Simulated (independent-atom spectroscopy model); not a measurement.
# Electron-excited X-ray lines of ErThCN

Material: ErThCN, density 10.454 g/cm³ (from a DFT-relaxed cell). Calculated thin-foil intensities (RBEB ionisation, xraylib yields and rates) for an ideal detector. Only a fixed set of main lines is modelled (Kα, Kβ; from Sc Lℓ, Lη, Lα, Lβ1-4,6,15, Lγ1-3; from Gd Mα and Mβ, which are rough), and Siegbahn partners within 80 eV are merged at their weighted mean. Lines under 0.5 % are left out.

Input settings:

```yaml
task: "edx"
elements: ["Er", "Th", "C", "N"]
counts: [1, 1, 1, 1]
density: 10.454   # g/cm^3
beam_energy: 300.0   # keV
range_end: 40   # keV
```

Conditions: 300 keV beam, spectrum up to 40 keV.

| energy (keV) | assignment | relative intensity |
| --- | --- | --- |
| 0.277 | C Kα1,2 | 20.5 |
| 0.392 | N Kα1,2 | 23.5 |
| 1.405 | Er Mα1,2 | 63.5 |
| 1.449 | Er Mβ | 21.7 |
| 2.996 | Th Mα1,2 | 100.0 |
| 3.147 | Th Mβ | 58.5 |
| 6.151 | Er Lℓ | 2.4 |
| 6.944 | Er Lα1,2 | 54.6 |
| 7.058 | Er Lη | 0.65 |
| 7.745 | Er Lβ4 | 4.6 |
| 7.811 | Er Lβ1 | 24.0 |
| 7.909 | Er Lβ6 | 0.55 |
| 7.939 | Er Lβ3 | 6.3 |
| 8.189 | Er Lβ2,15 | 9.3 |
| 9.088 | Er Lγ1 | 4.3 |
| 9.412 | Er Lγ2,3 | 2.7 |
| 11.118 | Th Lℓ | 3.1 |
| 12.809 | Th Lα2 | 5.3 |
| 12.968 | Th Lα1 | 46.7 |
| 14.970 | Th Lβ6 | 0.79 |
| 15.619 | Th Lβ2,15 | 10.7 |
| 15.641 | Th Lβ4 | 2.3 |
| 16.202 | Th Lβ1 | 16.9 |
| 16.426 | Th Lβ3 | 2.1 |
| 18.980 | Th Lγ1 | 3.8 |
| 19.304 | Th Lγ2 | 0.62 |
| 19.505 | Th Lγ3 | 0.64 |

Q: How do the shares of the listed intensity compare with the atomic fractions?

A: Th: 51.3 % of the intensity, 25.0 % of the atoms; Er: 39.7 % of the intensity, 25.0 % of the atoms; N: 4.8 % of the intensity, 25.0 % of the atoms; C: 4.2 % of the intensity, 25.0 % of the atoms. Ionisation cross sections and fluorescence yields differ from line to line.
